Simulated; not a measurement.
Input:

Rb₂LiYBr₆:
```xyz
10
Lattice="0.0000 5.3012 5.3012 5.3012 0.0000 5.3012 5.3012 5.3012 0.0000" Properties=species:S:1:pos:R:3 pbc="T T T"
Rb     7.9519     7.9519     7.9519
Rb     2.6506     2.6506     2.6506
Li     5.3012     5.3012     5.3012
Y      0.0000     0.0000     0.0000
Br     2.7139     5.3012     5.3012
Br     7.8886     5.3012     5.3012
Br     5.3012     2.7139     5.3012
Br     5.3012     7.8886     5.3012
Br     5.3012     5.3012     2.7139
Br     5.3012     5.3012     7.8886
```

This is the LDA-relaxed structure.

### Question
All from the unnamed program at the LDA level (PAW), unless another level is named. Estimate the Born charges (a third of the trace).

### Answer
Rb +1.32, Li +1.45, Y +3.64, Br -1.29 e.

### Question
Predict the electronic dielectric constant ε∞ (DFPT).

### Answer
3.53.

Space group Fm-3m. The first step of the workflow began from a Materials Project structure, measured or hypothetical; the Crystallography Open Database copy checked does not list it. Its standing as an ambient phase is unchecked. The cell was relaxed with LDA under the symmetry of its start; phonons on a q-mesh show weakly imaginary modes. The run is not spin-polarised. Scalar-relativistic: spin–orbit coupling is off unless named, which matters more the heavier the elements.

Potentials: the later of the program's two PAW sets.
